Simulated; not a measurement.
## Property card for two-dimensional VAs₄Si₂

VAs₄Si₂:
```yaml
crystal:
  lattice:
    - [3.61263, 0.00000, 0.00000]
    - [-1.80632, 3.12863, 0.00000]
    - [0.00000, 0.00000, 46.00000]
  atoms:
    - { symbol: As, position: [0.33333, 0.66667, 0.39477] }
    - { symbol: Si, position: [0.66667, 0.33333, 0.41833] }
    - { symbol: As, position: [0.66667, 0.33333, 0.46898] }
    - { symbol: V, position: [0.00000, 0.00000, 0.50000] }
    - { symbol: As, position: [0.66667, 0.33333, 0.53102] }
    - { symbol: Si, position: [0.66667, 0.33333, 0.58167] }
    - { symbol: As, position: [0.33333, 0.66667, 0.60523] }
```
The run is spin-polarised; directions of the spins, atom by atom: 0 0 0 ↑ 0 0 0.
Free-standing layer in the xy plane with vacuum along z and no interaction between images.

Method: r²SCAN+D4 (plane waves, PAW). Lattice and atoms are relaxed at this level; other levels are named.

Structure:

| Quantity | Value |
|---|---|
| In-plane lattice | a = 3.613 Å |
| Distance between the outermost nuclei | 9.68 Å |

Electronic structure:

| Quantity | Result |
|---|---|
| Band gap | 0.15 eV (direct) |
| Valence-band maximum | at K |
| Conduction-band minimum | at K |
| Ionisation potential (Kohn–Sham) | 5.31 eV |
| Electron affinity (Kohn–Sham) | 5.16 eV |
| Electron effective mass, in the valley at K | 0.30 mₑ |
| Hole effective mass, in the valley at K | 0.30 mₑ |

Magnetism:

| Quantity | Value |
|---|---|
| Magnetic order | ferromagnetic |
| Net moment | 0.14 μB per atom |

Space group P-6m2 (MA2Z4 (prismatic core, outer Z over the empty site)-type). The layer was typed in or built on a layer type; whether it exists free-standing was not checked. The r²SCAN+D4 relaxation kept the symmetry of its start; its stability against distortions is not shown here. Spin order of the final state: ferromagnetic, the only order run, not a proven ground state. The cell computed holds one magnetic atom, so no antiferromagnetic order was within reach. Other orbital occupations within this spin state were not tried. Spin–orbit coupling is left out wherever it is not named.

Potentials: the later of the program's two PAW sets.
